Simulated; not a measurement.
A starting guess for TaAg:

```yaml
crystal:
  lattice:
    - [4.62056, 0.00000, 0.00000]
    - [0.00000, 3.05839, 0.00000]
    - [0.00000, 0.00000, 4.71656]
  atoms:
    - { symbol: Ag, position: [0.25000, 0.00000, 0.81200] }
    - { symbol: Ag, position: [0.75000, 0.00000, 0.18800] }
    - { symbol: Ta, position: [0.25000, 0.50000, 0.31300] }
    - { symbol: Ta, position: [0.75000, 0.50000, 0.68700] }
```

**Question.** What pressure and largest force component does PBE (plane waves, PAW) find here?

**Answer.** 12.6 GPa and 0.66 eV/Å.

**Question.** Cell and atoms are relaxed under the start's symmetry. What changes?

**Answer.** The volume grows by 6.1 % and the energy changes by -172 meV/atom; space group Pmma. Structure at the end of this first relaxation, on a coarse k-mesh:
```yaml
crystal:
  lattice:
    - [4.78400, 0.00000, 0.00000]
    - [0.00000, 2.78094, 0.00000]
    - [0.00000, 0.00000, 5.31451]
  atoms:
    - { symbol: Ag, position: [0.25000, 0.00000, 0.85292] }
    - { symbol: Ag, position: [0.75000, 0.00000, 0.14708] }
    - { symbol: Ta, position: [0.25000, 0.50000, 0.35002] }
    - { symbol: Ta, position: [0.75000, 0.50000, 0.64998] }
```

The start of the workflow was typed in or built on a structure type; neither database checked (COD, Materials Project) lists it. Its standing as an ambient phase is unchecked. The PBE relaxation kept the symmetry of its start; whether a distortion lowers the energy is not shown. The run is not spin-polarised. Its formation energy is positive at this level, so the cell may be metastable or incomplete. Spin–orbit coupling is left out wherever it is not named.

Potentials: the later of the program's two PAW sets.
